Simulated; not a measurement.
An input:

Input:
```yaml
crystal:
  lattice:
    - [0.0, 2.92585, 2.92585]
    - [2.92585, 0.0, 2.92585]
    - [2.92585, 2.92585, 0.0]
  atoms:
    - { symbol: Hg, position: [0.0, 0.0, 0.0] }
    - { symbol: S, position: [0.75, 0.75, 0.75] }
kpoints:
  mp_grid: { grid: [7, 7, 7] }
basis: { xc_grid: 2 }
hamiltonian:
  xc: pbe
  pseudopotentials: { kind: paw }
scf:
  occupations: { method: gaussian, width: 0.05 }
relax:
  f_tol: 0.02
  max_steps: 150
  cell: {}
output: { eigenvalues: true }
```

Q: How many symmetry operations and irreducible k-points will the run report?

A: 24 operations, 20 of 343 k-points.

Q: With a cutoff of 420 eV, how many plane waves at Γ?

A: 941.

It took very roughly 6 core-seconds on shared server cores.

Space group F-43m (zinc blende). The PBE relaxation kept the symmetry of its start. Spin–orbit coupling is left out wherever it is not named.

Potentials: the later of the program's two PAW sets.

The program is a plane-wave DFT code.
